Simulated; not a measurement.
BP:
```
CELL_PARAMETERS angstrom
      3.15843     0.00000     0.00000
     -1.57921     2.73528     0.00000
      0.00000     0.00000     5.24156
ATOMIC_POSITIONS crystal
  B  0.66667 0.33333 0.50048
  B  0.33333 0.66667 0.00048
  P  0.66667 0.33333 0.87452
  P  0.33333 0.66667 0.37452
```

Cartesian axes are those of the cell as given.

Task: Give the high-frequency dielectric tensor and the Born effective charge tensors of the independent atoms from DFPT, LDA (plane waves, PAW).

Result: 
ε∞:
```
8.98  0.00  0.00
0.00  8.98  0.00
0.00  0.00  9.60
```
Z* of atom 1 (B), rows: field, columns: displacement, in e:
```
-0.66   0.00   0.00
 0.00  -0.66   0.00
 0.00   0.00  -0.67
```
Z* of atom 3 (P), rows: field, columns: displacement, in e:
```
0.66  0.00  0.00
0.00  0.66  0.00
0.00  0.00  0.67
```

Space group P6_3mc (wurtzite). The first step of the workflow began from a Materials Project structure, measured or hypothetical; the Crystallography Open Database copy checked does not list it. It is not the phase usual at ambient conditions (space group No. 216). The LDA relaxation kept the symmetry of its start; phonons on a q-mesh show no instability.

Potentials: the earlier of the program's two PAW sets. The files were generated under PBE; for other functionals the program regenerates the frozen cores, and for LDA and PBEsol the local potential too.
